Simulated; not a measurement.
Data:

CuF2:
```cif
data_Cu2F4
_chemical_formula_sum 'Cu2 F4'
_space_group_name_H-M_alt 'P 1'
_space_group_IT_number 1
_cell_length_a 4.52419
_cell_length_b 3.34633
_cell_length_c 4.59747
_cell_angle_alpha 97.861
_cell_angle_beta 90.000
_cell_angle_gamma 90.000
loop_
_space_group_symop_operation_xyz
  'x, y, z'
loop_
_atom_site_label
_atom_site_type_symbol
_atom_site_fract_x
_atom_site_fract_y
_atom_site_fract_z
_atom_site_occupancy
Cu1 Cu 0.50000 0.00000 0.50000 1
Cu2 Cu 0.00000 0.50000 0.00000 1
F1 F 0.19913 0.04353 0.79072 1
F2 F 0.80087 0.95647 0.20928 1
F3 F 0.69913 0.45647 0.70928 1
F4 F 0.30087 0.54353 0.29072 1
```
The run is spin-polarised.

This is the r²SCAN-relaxed structure.

**Question.** All from plane-wave PAW r²SCAN, unless another level is named. Predict the magnetic order.

**Answer.** antiferromagnetic.

Space group P2_1/c. The workflow started from a Materials Project entry (that database holds measured and hypothetical structures alike); the Crystallography Open Database files this formula in space group No. 14, but the cells were not matched. Whether it is the stable phase at ambient conditions was not checked. Symmetry was held in the r²SCAN relaxation, as lowered by the spin order; its stability against distortions is not shown here. Spin order of the final state: antiferromagnetic, chosen from 2 collinear starts compared on coarse meshes (ties went to the first, and starts can fall back to one state), not a proven ground state. Other orbital occupations within this spin state were not tried. No Hubbard U is applied.

Potentials: the later of the program's two PAW sets.
